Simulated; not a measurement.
Values for one crystal, relaxed and computed with PBE in a plane-wave PAW code; other levels are named.

```yaml
volume_per_atom: 19.21 Å³
electronic_character: metallic (no gap)
Formation energy from the elements (no fitted shifts): 0.046 eV/atom
Gap with spin–orbit coupling: about 0.10 eV on the mesh and path
Pressure derivative B′: 4.2
Density of states at the Fermi level: 0.11 states/eV per atom (mean over ±0.08 eV)
Bulk modulus (Birch–Murnaghan fit): 140 GPa
```

Task: Which compound is it?
(A) GaBi, rock salt
(B) AlRu, CsCl type
(C) ZrRu, rock salt
(D) AlRu, Cmcm (Al on 4c, Ru on 4c)

Result: C, ZrRu, rock salt

Space group Fm-3m (rock salt). The start of the workflow was typed in or built on a structure type; neither database checked (COD, Materials Project) lists it. COD files the formula under space group No. 221. Its standing as an ambient phase is unchecked. Symmetry was held in the PBE relaxation; its stability against distortions is not shown here. No spin polarisation was allowed. The references are the lowest solids computed at this level, not always the standard phases. Spin–orbit coupling is left out wherever it is not named.

Potentials: the later of the program's two PAW sets.
